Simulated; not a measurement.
Input:

ZrS:
Space group P4/nmm, origin choice 1 (No. 129); a = b = 3.605 Å, c = 5.541 Å, α = β = γ = 90.00°

| atom | site | symmetry | x | y | z |
|---|---|---|---|---|---|
| Zr | 2c | 4mm | 0.5000 | 0.0000 | 0.1871 |
| S | 2c | 4mm | 0.0000 | 0.5000 | 0.2962 |

This is the PBE-relaxed structure.

All from PBE in a plane-wave PAW code, unless another level is named. Predict the electronic character.

metallic (no gap).

Predict the density of states at the Fermi level.

0.74 states/eV per atom (mean over ±0.08 eV).

Give the formation energy from the elements (no fitted shifts).

-1.48 eV/atom.

The workflow started from a Materials Project entry (that database holds measured and hypothetical structures alike); the Crystallography Open Database files this formula in space group No. 129, but the cells were not matched. Whether it is the stable phase at ambient conditions was not checked. The cell was relaxed with PBE under the symmetry of its start; whether a distortion lowers the energy is not shown. No spin polarisation was allowed. The references are the lowest solids computed at this level, not always the standard phases. Spin–orbit coupling is left out wherever it is not named.

Potentials: the later of the program's two PAW sets.
